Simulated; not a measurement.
GaCo4Ge3:
```yaml
crystal:
  lattice:
    - [3.24474, 1.87335, 2.68724]
    - [-3.24474, 1.87335, 2.68724]
    - [0.00000, -3.74671, 2.68724]
  atoms:
    - { symbol: Ga, position: [0.34181, 0.34181, 0.34181] }
    - { symbol: Co, position: [0.64023, 0.64023, 0.64023] }
    - { symbol: Co, position: [0.36369, 0.86277, 0.13195] }
    - { symbol: Co, position: [0.13195, 0.36369, 0.86277] }
    - { symbol: Co, position: [0.86277, 0.13195, 0.36369] }
    - { symbol: Ge, position: [0.65525, 0.16409, 0.84019] }
    - { symbol: Ge, position: [0.84019, 0.65525, 0.16409] }
    - { symbol: Ge, position: [0.16409, 0.84019, 0.65525] }
```
The run is spin-polarised; directions of the spins, atom by atom: 0 ↑ ↑ ↑ ↑ 0 0 0.

Relaxed with r²SCAN. Special points in fractions of this cell's reciprocal vectors: Γ (0.000, 0.000, 0.000); T (0.500, 0.500, 0.500); H2 (0.509, 0.491, 0.500); H0 (0.500, -0.491, 0.491); L (0.500, 0.000, 0.000); S0 (0.495, -0.495, 0.000); S2 (0.505, 0.000, 0.495); F (0.500, 0.000, 0.500).

List the band energies nearest the Fermi level at these points for the unnamed program at the r²SCAN level (PAW).

In eV from the Fermi level; about four levels below and three above (degenerate sets whole), none deeper than 8.9 eV; points with the same levels are listed once.

```
k                             below           above
----  -----------------------------  --------------
Γ ↑   -1.40 -1.40 -1.10 -1.10 -0.97  1.61 1.61 2.21
T ↑         -1.39 -1.32 -1.32 -1.31  4.67 4.67 5.31
H2 ↑        -1.39 -1.34 -1.32 -1.29  4.65 4.66 5.29
L ↑         -1.64 -1.61 -1.16 -1.09  0.11 0.21 0.47
S0 ↑        -0.88 -0.77 -0.43 -0.32  1.08 1.18 1.79
Γ ↓         -0.80 -0.80 -0.72 -0.72  0.44 0.44 0.53
T ↓         -0.95 -0.95 -0.88 -0.88  0.51 0.51 0.53
H2 ↓        -0.95 -0.95 -0.87 -0.87  0.51 0.51 0.54
L ↓         -1.02 -0.98 -0.64 -0.59  0.27 0.28 1.24
S0 ↓        -1.25 -1.20 -0.86 -0.79  0.52 0.56 0.99
```

Space group R3. The first step of the workflow began from a Materials Project structure, measured or hypothetical; the Crystallography Open Database copy checked does not list it. With Ga and Ge taken as one species the cell has the higher symmetry P2_13, so it may be an ordered model of a mixed-site phase. Its standing as an ambient phase is unchecked. The r²SCAN relaxation kept the symmetry of its start; its stability against distortions is not shown here. Magnetic state: ferromagnetic, the only order run, not a proven ground state. Other orbital occupations within this spin state were not tried. Scalar-relativistic: spin–orbit coupling is off unless named, which matters more the heavier the elements.

Potentials: the later of the program's two PAW sets.
